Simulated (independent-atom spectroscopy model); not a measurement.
Model calculation of the specular X-ray reflectivity by Parratt recursion with Névot-Croce roughness and Henke factors; no beam divergence or background; θ is the grazing angle of incidence, not 2θ. Photon energy 10000 eV (λ = 1.2398 Å).

Question: A film of WO₃ lies on GaN (density 6.15 g/cm³, roughness 0.48 nm). What thickness, density and surface roughness give this curve?

```
θ (°)  log₁₀ R
 0.07    -0.01
 0.09    -0.02
 0.11    -0.02
 0.13    -0.02
 0.15    -0.03
 0.17    -0.04
 0.19    -0.05
 0.21    -0.06
 0.23    -0.08
 0.25    -0.17
 0.27    -0.51
 0.29    -0.99
 0.31    -1.12
 0.33    -1.29
 0.35    -1.58
 0.37    -1.67
 0.39    -1.73
 0.41    -1.91
 0.43    -2.11
 0.45    -2.15
 0.47    -2.18
 0.49    -2.33
 0.51    -2.51
 0.53    -2.58
 0.55    -2.58
 0.57    -2.66
 0.59    -2.83
 0.61    -2.96
 0.63    -2.95
 0.65    -2.97
 0.67    -3.09
 0.69    -3.26
 0.71    -3.33
 0.73    -3.30
 0.75    -3.33
 0.77    -3.48
 0.79    -3.64
 0.81    -3.66
 0.83    -3.63
 0.85    -3.68
 0.87    -3.84
 0.89    -3.99
 0.91    -3.99
 0.93    -3.95
 0.95    -4.02
 0.97    -4.20
 0.99    -4.33
 1.01    -4.30
 1.03    -4.27
 1.05    -4.35
 1.07    -4.54
 1.09    -4.67
 1.11    -4.62
 1.13    -4.58
 1.15    -4.68
 1.17    -4.89
 1.19    -5.01
 1.21    -4.93
 1.23    -4.89
 1.25    -5.00
```

Answer: The curve was made with thickness 35.1 nm, density 6.32 g/cm³ and roughness 0.74 nm. In a fit the fringe spacing fixes the thickness, the fringe contrast, and the critical angle where the film's is the higher one, the density, and the decay at high angle the roughness. Three successive clear minima on this grid, from 0.99° to 1.19°, give λ/(2Δsin θ) ≈ 36 nm without a refraction correction.
